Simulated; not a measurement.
# CuSb$_{3}$: course of a relaxation

Computed with an electronic-structure code, DFT r2SCAN, scalar-relativistic, plane waves, PAW. Settings: 500 eV cutoff, 14×14×6 k-mesh, Gaussian smearing of 0.10 eV, no spin polarisation.

What was changed in Al3Cu: Al → Sb on all its sites, cell and atoms relaxed.

Command:

```bash
dft run input.yaml --threads 1 --pin off --max-ram 2560MiB --backend cpu --events-out ev --progress --plain --runs-dir out
```

Input:

```yaml
crystal:
  lattice:
    - [3.1658852447, 0.0, 0.0]
    - [0.0, 3.1658852447, 0.0]
    - [0.0, 0.0, 9.7136412022]
  atoms:
    - { symbol: Sb, position: [0.0, 0.0, 0.5] }
    - { symbol: Sb, position: [0.5, 0.5, 0.1786770286] }
    - { symbol: Sb, position: [0.5, 0.5, 0.8213229714] }
    - { symbol: Cu, position: [0.0, 0.0, 0.0] }
basis:
  ecutwfc: 500
kpoints:
  mp_grid: { grid: [14, 14, 6] }
hamiltonian:
  xc: r2scan
scf:
  occupations: { method: gaussian, width: 0.1 }
output:
  forces: true
  stress: true
  eigenvalues: true
relax:
  adjacent_minimum: "off"
  f_tol: 0.01
  max_steps: 60
  cell: { stress_tol: 0.1 }
```

F is the free energy. Steps run on the plane waves of an earlier cell, but the last one, and at times one on the way, on a freshly chosen basis, so a repeated geometry can differ a little in energy.

Steps:

| step | F − F(1) (eV) | largest force component (eV/Å) | V (Å³/atom) | P (GPa) |
| --- | --- | --- | --- | --- |
| 1 | 0.0000 | 0.114 | 24.340 | -0.05 |
| 2 | -0.0075 | 0.039 | 24.165 | -0.02 |
| 3 | -0.0094 | 0.079 | 23.881 | 0.39 |
| 4 | -0.0124 | 0.018 | 24.138 | -0.08 |
| 5 | -0.0132 | 0.003 | 24.153 | 0.07 |
| 6 | -0.0132 | 0.003 | 24.153 | 0.07 |

Relaxed structure:

```cif
data_structure
_symmetry_space_group_name_H-M 'P 1'
_symmetry_Int_Tables_number 1
_cell_length_a 3.1204
_cell_length_b 3.1204
_cell_length_c 9.9224
_cell_angle_alpha 90.000
_cell_angle_beta 90.000
_cell_angle_gamma 90.000
_cell_volume 96.61
loop_
_atom_site_label
_atom_site_type_symbol
_atom_site_fract_x
_atom_site_fract_y
_atom_site_fract_z
_atom_site_occupancy
Sb1 Sb 0.00000 0.00000 0.50000 1
Sb2 Sb 0.50000 0.50000 0.18404 1
Sb3 Sb 0.50000 0.50000 0.81596 1
Cu1 Cu 0.00000 0.00000 0.00000 1
```

It takes space group P4/mmm (No. 123, tetragonal). The conventional cell has a = 3.120 Å, b = 3.120 Å, c = 9.922 Å, α = 90.00°, β = 90.00°, γ = 90.00°. Sb (site symmetry 4/mmm) has 4 Sb at 3.12 Å as nearest neighbours. Around Sb (site symmetry 4mm) lie 4 Cu at 2.86 Å and 4 Sb at 3.12 Å. Cu (site symmetry 4/mmm) has 8 Sb at 2.86 Å and 4 Cu at 3.12 Å as nearest neighbours.

The run converged. It took 12 min on 1 thread of Intel(R) Xeon(R) Processor @ 2.50GHz (Skylake/Cascade Lake), with other jobs on the host, peak memory 0.91 GiB.